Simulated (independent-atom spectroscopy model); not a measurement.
**Microprobe k-ratios of Ti₃Sn**

Material: Ti₃Sn, density 6.108 g/cm³ (from a DFT-relaxed cell). Simulated microprobe data: single-scattering Monte Carlo (8000 tracks, Dirac elastic cross sections, Joy-Luo stopping), k-ratios against notional pure-element standards, absorption on the way out, no fluorescence or Coster-Kronig feeding. H to Be give no line.

Beam 15 keV at normal incidence, take-off angle 40°.

| line | mass share (%) | k-ratio | k / mass fraction | escaping fraction | mean depth (nm) |
| --- | --- | --- | --- | --- | --- |
| Ti Kα | 54.8 | 0.528 | 0.96 | 0.88 | 240 |
| Sn Lα | 45.2 | 0.422 | 0.93 | 0.93 | 260 |

Run: 0.56 s of CPU time on 1 thread of Intel(R) Xeon(R) Processor @ 2.60GHz (shared host), peak memory 0.87 GiB. The time includes the standards where they had not yet been cached.
